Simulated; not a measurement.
Formation energies at 0 K from PBE in a plane-wave PAW code, against the elements in the same set-up, with no fitted corrections:

```
phase                      ΔH_f (eV/atom)
-------------------------  --------------
ScAg, CsCl type                    -0.293
ScAg2, MoSi2 or CaC2 type          -0.317
```

Q: Is ScAg4, I4/m (Sc on 2a, Ag on 8h) stable against these phases and the elements? Estimate its formation energy too.

A: Its ΔH_f is -0.212 eV/atom. The lowest competing mixture is 0.60 ScAg2 + 0.40 Ag (fractions of atoms) at -0.190 eV/atom, so it lies 22 meV/atom below it and is stable within this set. The full set behind this holds at least three quarters of the ordered compounds of these elements in the selection from the Crystallography Open Database that was checked; others could change the result.

Standing as an ambient phase not checked: ScAg4, I4/m (Sc on 2a, Ag on 8h); ScAg, CsCl type; ScAg2, MoSi2 or CaC2 type. All cells were relaxed under the symmetry of their starts (and spin orders); stability against distortions was not tested throughout. Rows with no word on spin ran without spin polarisation. Scalar-relativistic: spin–orbit coupling is off unless named, which matters more the heavier the elements.

Potentials: the later of the program's two PAW sets.

Formation energies count from the lowest solids of the elements computed at the same level, not from gases.
